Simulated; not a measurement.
KCuCl2: settings compared

The command:

```bash
dft run input.yaml --threads 1 --pin off --max-ram 2560MiB --backend cpu --events-out ev --progress --plain --runs-dir out
```

Input:

```yaml
crystal:
  lattice:
    - [5.183123, 0.0, 0.0]
    - [2.591562, -6.968158, 0.0]
    - [0.0, 0.0, -6.428496]
  atoms:
    - { symbol: K, position: [0.3, 0.4, 0.75] }
    - { symbol: K, position: [0.7, 0.6, 0.25] }
    - { symbol: Cu, position: [0.0, 0.0, 0.75] }
    - { symbol: Cu, position: [0.0, 0.0, 0.25] }
    - { symbol: Cl, position: [0.106, 0.788, 0.0] }
    - { symbol: Cl, position: [0.894, 0.212, 0.5] }
    - { symbol: Cl, position: [0.894, 0.212, 0.0] }
    - { symbol: Cl, position: [0.106, 0.788, 0.5] }
  symmetry: { tolerance: 0.0003 }
kpoints:
  mp_grid: { grid: [4, 4, 3], shift: [0, 0, 0] }
magnetization:
  spin_polarized: false
scf:
  occupations: { method: fermi_dirac }
hamiltonian:
  pseudopotentials: { kind: paw }
  xc: pbe
basis:
  ecutwfc: 420
output:
  forces: true
  stress: true
  eigenvalues: true
```

Origin of the cell: a known structure type with other elements, at an estimated volume, so it need not be a known compound.

The smearing width isn't typed, so it takes its default of 0.1 eV.

Output of this run (shortened):

```
SCF iter   1: F=—  HF=-20650.916767 eV  Δρ=3.21e-3  dr2=1.97e-2
SCF iter   2: F=—  HF=-20650.915591 eV  Δρ=2.47e-3  dr2=6.94e-3
SCF iter   3: F=—  HF=-20650.915886 eV  Δρ=1.56e-3  dr2=4.86e-3
SCF iter   4: F=—  HF=-20650.916264 eV  Δρ=3.25e-4  dr2=2.74e-4
SCF iter   5: F=—  HF=-20650.916787 eV  Δρ=1.36e-4  dr2=4.49e-5
SCF iter   6: F=—  HF=-20650.916719 eV  Δρ=3.76e-5  dr2=5.67e-6
SCF iter   7: F=—  HF=-20650.916729 eV  Δρ=2.63e-5  dr2=1.29e-6  defer=1
SCF iter   8: F=-20650.916729 eV  HF=-20650.916729 eV  Δρ=2.49e-6  dr2=2.54e-8
SCF 1 converged in 8 iterations: F = -20650.916729 eV  dr2 = 2.54e-8
SCF converged after 8 iterations
Free energy (F): -20650.916729 eV
Harris-Foulkes:  -20650.916729 eV  (|F-HF|=1.40e-8)
Internal energy: -20650.912889 eV  (E = F + TS)
E sigma→0 (E₀):  -20650.914809 eV
Entropy (-TS):   -0.003840 eV (-0.480 meV/atom)
Fermi energy:    5.725767 eV
--- Per-component energies (eV) ---
  E_band       = -1458.936976
  E_kinetic    = 1767.679578
  E_local      = -17600.953776  (includes V_loc(G=0)·N_el)
  E_nonlocal   = 948.611693
  E_hartree    = 7734.031933
  E_xc         = -880.158986
  E_vxc        = -1051.993651  (∫ρ·V_xc dr)
  E_paw        = -7549.578970  (= ΣΔE_a)
  E_vpaw       = -990.342924  (= ΣTr[D̂ρ^β])
  E_aug_tail   = 0.000926  (compensation charges beyond the density's cutoff)
  E_ewald      = -5070.545287
  E_smearing   = -0.003840  (= −TS)
  Σ components = -20650.916729   (vs F -20650.916729, Δ=0.00e0)
--- Forces (eV/Å), atoms counted from 1 ---
  atom   1  K     -0.000000     0.224747     0.000000
  atom   2  K      0.000000    -0.224747     0.000000
  atom   3  Cu    -0.000000     0.033170     0.000000
  atom   4  Cu     0.000000    -0.033170     0.000000
  atom   5  Cl    -0.000000     2.641315    -0.064850
  atom   6  Cl     0.000000    -2.641315    -0.064850
  atom   7  Cl     0.000000    -2.641315     0.064850
  atom   8  Cl    -0.000000     2.641315     0.064850
  max |Σ_I F_I| component: 0.00e0 eV/Å
--- Stress (GPa, compression-positive) ---
       -0.727933      -0.000000       0.000000
       -0.000000       9.656014       0.000000
        0.000000       0.000000      13.725261
  P = ⅓ Tr σ = 7.5511 GPa (75.511 kbar)
```

The same input was run again with these changes:

1. `kpoints.mp_grid.shift` [0, 0, 0] → [0.5, 0.5, 0.5]; `accuracy` default → high
2. `kpoints.mp_grid.grid` [4, 4, 3] → [3, 3, 2]; `magnetization` { spin_polarized: false } → { spin_polarized: true } (starts: flip); typed moments: none
3. `accuracy` default → high; `hamiltonian.dispersion` default → d3bjatm
4. `scf.convergence.dr2_threshold` default → -1.0e-06; `scf.max_iter` default → 75

```
 run            end  SCF iterations  P (GPa)  max force component (eV/Å)  gap on mesh (eV)  moment (μB)  ΔE(σ→0) (meV/atom)
base      converged               8     7.55                       2.641              0.77            –                   0
   1      converged              11     7.53                       2.637              1.33            –               -0.95
   2      converged              14     7.63                       2.659              0.77         0.00                5.33
   3      converged              11     6.58                       2.629              0.77            –                   –
   4  input refused               0        –                           –                 –            –                   –
```

Energies are compared only where functional, datasets, charge and starting cell are the same.

Not properties of the system: run 2 (too coarse or loose: `kpoints.mp_grid.grid` = [3, 3, 2]).

Run 1: the k mesh keeps only part of the crystal's symmetry.
Run 2: spin is on but no moment was typed.

The base run ran for 8.7 s on 1 thread of Arm Neoverse V2 (shared host), peak memory 0.48 GiB, from the program's own first density.
